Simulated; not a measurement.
The cell whose phonons are given is a generated cell of Mn: the first start was made by placing the elements on the sites of a structure type, and the end was not matched to a known phase here, so it may be hypothetical.

Phonons of a relaxed structure of Mn by density-functional perturbation theory (low response-accuracy setting, no LO–TO term) at Γ and zone-boundary points with q components 0 or ½ of the primitive reciprocal vectors. These are PBEsol (plane waves to 420 eV, PAW, scalar-relativistic) values and carry that method's errors. Γ-centred k-mesh 22×22×12, Fermi–Dirac smearing 0.05 eV. The values are rounded to 5 cm⁻¹; in metals and narrow-gap cells they move by 10 % and more with mesh and smearing.

```yaml
crystal:
  lattice:
    - [2.45230, 0.00000, 0.00000]
    - [-1.22615, 2.12376, 0.00000]
    - [0.00000, 0.00000, 3.96551]
  atoms:
    - { symbol: Mn, position: [0.33333, 0.66667, 0.25000] }
    - { symbol: Mn, position: [0.66667, 0.33333, 0.75000] }
```

Space group P6₃/mmc (No. 194), hcp (Mg type).

| q | wavenumbers (cm⁻¹; i marks imaginary) |
|---|---|
| Γ | 0 (×3), 130, 145 (×2) |
| M (½, 0, 0) | 150, 160, 180, 275, 310, 315 |
| A (0, 0, ½) | 115 (×4), 270 (×2) |
| L (½, 0, ½) | 145 (×2), 180 (×2), 300 (×2) |

Question: What do these wavenumbers say about the structure?

Answer: No instability shows at these points (nothing beyond 15i cm⁻¹, the threshold used here). Other wavevectors were not sampled, so this does not prove stability.

No spin polarisation in the result. A magnetic state may lie lower.
